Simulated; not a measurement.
SiO$_{2}$:
Space group Fd-3m, origin choice 1 (No. 227); a = b = c = 7.401 Å, α = β = γ = 90.00°

| atom | site | symmetry | x | y | z |
|---|---|---|---|---|---|
| Si | 8a | -43m | 0.0000 | 0.0000 | 0.0000 |
| O | 16c | .-3m | 0.1250 | 0.1250 | 0.1250 |
(The calculation used a cell of 6 atoms; values per cell refer to that cell.)

Relaxed with r²SCAN.

Problem. Decompose the optical modes at the zone centre into irreducible representations, and say which are infrared and Raman allowed.

Solution. Point group m-3m: Γ_opt = A2u + Eu + 2T1u + T2g + T2u. Infrared: T1u. Raman: T2g.

Problem. Assign frequencies (DFPT, DFT-r²SCAN with PAW potentials; without the LO–TO term).

Solution. T2u 88i, Eu 364, T1u 433, T2g 761, T1u 1137, A2u 1215 cm⁻¹.

This is a known high-temperature phase of the composition, computed here at zero pressure and temperature. Symmetry was held in the r²SCAN relaxation. At this level the phase is dynamically unstable (imaginary phonons).

Potentials: the later of the program's two PAW sets.
